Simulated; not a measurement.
CaBr₂ in space group Pnnm (No. 58; Br on 4g, Ca on 2a) at seven volumes, plane-wave PAW PBE, shape and atoms relaxed at each. One row is withheld. On expansion a and b draw together (6.42 and 6.82 Å at the smallest volume, 7.07 and 7.09 Å at the largest): the orthorhombic CaCl₂-type structure turns nearly into tetragonal rutile.

| V (Å³/atom) | P (GPa) | gap on the k-mesh (eV) |
|---|---|---|
| 31.083 | ? | ? |
| 32.108 | 1.33 | 4.56 |
| 33.133 | 0.58 | 4.62 |
| 34.157 | 0.00 | 4.55 |
| 35.182 | -0.45 | 4.43 |
| 36.207 | -1.04 | 4.34 |
| 37.231 | -1.54 | 4.26 |

### Question
Fit the shown pressures and predict the withheld one.

### Answer
P = (3/2)B₀(x^(7/2) − x^(5/2))[1 + (3/4)(B′ − 4)(x − 1)] with x = (V₀/V)^(2/3). Least squares on the six rows gives V₀ = 34.211 Å³/atom, B₀ = 19.4 GPa, B′ = 1.77. At V = 31.083, x = 1.0660 and P = 2.00 GPa. The run itself gave 2.25 GPa. The fit spans the change of structure, so its B₀ and B′ belong to neither structure type alone.

### Question
Do the same for the gap.

### Answer
A parabola in y = ln(V/V₀) gives E_g = 4.53 + (-2.0)y + (-18)y² eV; at y = -0.0959 that is 4.56 eV. The run gave 4.51 eV, and one parabola does not follow the gap closely across a series in which the structure changes from CaCl₂ type towards rutile.

The workflow started from an entry of the Crystallography Open Database (COD). Whether it is the stable phase at ambient conditions was not checked. The PBE relaxation kept the symmetry of its start; its stability against distortions is not shown here. Spin–orbit coupling is left out wherever it is not named.

Potentials: the later of the program's two PAW sets.
